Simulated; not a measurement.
In2SbAs:
```xyz
4
Lattice="2.2289 1.2869 7.2908 -2.2289 1.2869 7.2908 0.0000 -2.5738 7.2908" Properties=species:S:1:pos:R:3 pbc="T T T"
In     0.0000     0.0000     0.1080
In     0.0000     0.0000    10.8340
Sb     0.0000     0.0000    13.6556
As     0.0000     0.0000     2.7433
```

The unnamed program at the PBEsol level (PAW) gives no gap without spin–orbit coupling.

Problem. What happens when spin–orbit coupling is switched on?

Solution. A gap of about 0.02 eV opens (the smaller of those on the k-mesh and on the standard path; no search for the edges was made).

Space group R3m. The workflow started from a Materials Project entry (that database holds measured and hypothetical structures alike); the Crystallography Open Database copy checked does not list it. Whether it is the stable phase at ambient conditions was not checked. Symmetry was held in the PBEsol relaxation; whether a distortion lowers the energy is not shown. A small band overlap can be real or an error of a semilocal functional.

Potentials: the later of the program's two PAW sets.
